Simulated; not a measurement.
Tl (dhcp (α-La type)) was relaxed and computed twice (plane waves, PAW), once with LDA and once with PBEsol.

```json
[
 {"": "cell", "run 1": "a = 3.382 Å, b = 3.382 Å, c = 10.944 Å, α = 90.00°, β = 90.00°, γ = 120.00°", "run 2": "a = b = 3.4335 Å, c = 11.1268 Å, α = β = 90.00°, γ = 120.00°"}
]
```

Task: Which run used which functional?

Result: Run 1 is LDA, run 2 is PBEsol.

Not the usual ambient phase: Tl, dhcp (α-La type). All cells were relaxed under the symmetry of their starts (and spin orders); stability against distortions was not tested throughout. Spin–orbit coupling is left out wherever it is not named.

Potentials: the later of the program's two PAW sets.

The program is a plane-wave DFT code.
